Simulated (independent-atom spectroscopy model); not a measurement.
Model calculation of the refractive index n = 1 − δ + i β from Henke atomic scattering factors, independent atoms; the tables cover 30 eV to 30 keV.

The intended calculation: Rb₂Mn₃S₄, density 3.292 g/cm³, photon energy 17479.3 eV.

Problem. This was typed. What does the program do?

```yaml
formula: Rb2Mn3S4
density: 3.292   # g/cm3
photon_energy: 60000   # eV
```

Solution. It refuses the input: photon energy outside the tables. The typed 60000 eV is above 30 keV. The sound input gives δ = 2.050e-06 and β = 8.312e-08.
